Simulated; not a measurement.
**AcP, relaxed from a CuPt-type start to space group Fm-3m (read at 0.02 Å)**

Level of theory: DFT, LDA, scalar-relativistic, no spin polarisation; plane waves to 600 eV with PAW datasets, Γ-centred 8×8×8 mesh, 0.05 eV Gaussian smearing. The datasets are the program's generated set soft_2.

```yaml
crystal:
  lattice:
    - [2.18743, 1.26291, 3.56785]
    - [-2.18743, 1.26291, 3.56785]
    - [0.00000, -2.52583, 3.56785]
  atoms:
    - { symbol: Ac, position: [0.50000, 0.50000, 0.50000] }
    - { symbol: P, position: [0.00000, 0.00000, 0.00000] }
```

The start was a prototype's sites filled with these elements, not a measured cell.

The cell above was scaled in volume, and shape and atoms were relaxed at each volume within its symmetry. Energies are counted from the cell above.

Cell and atoms are those of this level's equilibrium.

```csv
V (Å³/atom),ΔE (meV/atom),P (GPa)
28.39,11.9,3.2
28.98,?,?
29.57,0.0,0.0
30.16,2.5,-1.4
30.75,10.0,-2.7
```

Q: Fill in the withheld row.

A: ΔE (meV/atom): 3.0, P (GPa): 1.6.

Q: What do the points give for the equilibrium volume, the bulk modulus and its pressure derivative (third-order Birch–Murnaghan)?

A: V0 = 29.59 Å³/atom, B0 = 74 GPa, B0′ isn't fixed: the energies give 2.9, and a fit of the pressures differs by over 0.35.

B0·V0 = 73.9 GPa × 29.59 Å³ = 13.65 eV/atom sets the scale: near the minimum ΔE ≈ ½ B0 V0 x², with x = V/V0 − 1, and a pressure of 0.7 GPa squeezes the volume by about 1 %. At the ends of the curve: x = −4.1 % predicts 11.3 meV/atom and the run gives 11.9; x = +3.9 % predicts 10.5 meV/atom and the run gives 10.0. Compression costs more and expansion less than the parabola says, since the crystal stiffens as it shrinks; B0′ measures that.

No spin–orbit coupling, a notable omission for heavy elements. The run is a metal.

Wall times with 2 atoms in the input, where recorded: LDA fixed-volume relaxation (4 runs), 8.3 to 9 s each; LDA single point, 12 s. They ran on 4 threads (processor not recorded). This isn't a like-for-like benchmark. The program was a development build.
